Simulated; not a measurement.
Data:

TiO₂:
```cif
data_O16Ti8
_chemical_formula_sum 'Ti8 O16'
_space_group_name_H-M_alt 'P 1'
_space_group_IT_number 1
_cell_length_a 5.13521
_cell_length_b 9.18802
_cell_length_c 5.45382
_cell_angle_alpha 90.000
_cell_angle_beta 90.000
_cell_angle_gamma 90.000
loop_
_space_group_symop_operation_xyz
  'x, y, z'
loop_
_atom_site_label
_atom_site_type_symbol
_atom_site_fract_x
_atom_site_fract_y
_atom_site_fract_z
_atom_site_occupancy
Ti1 Ti 0.13816 0.12897 0.90555 1
Ti2 Ti 0.63816 0.37103 0.09445 1
Ti3 Ti 0.36184 0.87103 0.40555 1
Ti4 Ti 0.86184 0.62897 0.59445 1
Ti5 Ti 0.86184 0.87103 0.09445 1
Ti6 Ti 0.36184 0.62897 0.90555 1
Ti7 Ti 0.63816 0.12897 0.59445 1
Ti8 Ti 0.13816 0.37103 0.40555 1
O1 O 0.81711 0.01017 0.85094 1
O2 O 0.31711 0.48983 0.14906 1
O3 O 0.68289 0.98983 0.35094 1
O4 O 0.18289 0.51017 0.64906 1
O5 O 0.18289 0.98983 0.14906 1
O6 O 0.68289 0.51017 0.85094 1
O7 O 0.31711 0.01017 0.64906 1
O8 O 0.81711 0.48983 0.35094 1
O9 O 0.46458 0.23024 0.88998 1
O10 O 0.96458 0.26976 0.11002 1
O11 O 0.03542 0.76976 0.38998 1
O12 O 0.53542 0.73024 0.61002 1
O13 O 0.53542 0.76976 0.11002 1
O14 O 0.03542 0.73024 0.88998 1
O15 O 0.96458 0.23024 0.61002 1
O16 O 0.46458 0.26976 0.38998 1
```

This is the r²SCAN-relaxed structure.

### Question
All from r²SCAN (plane waves, PAW), unless another level is named. Predict the Bader charges.

### Answer
Ti +2.37, O -1.20 to -1.16 e.

Space group Pbca. The r²SCAN relaxation kept the symmetry of its start; of distortions, only those at the zone centre were tested. No spin polarisation was allowed.

Potentials: the later of the program's two PAW sets.
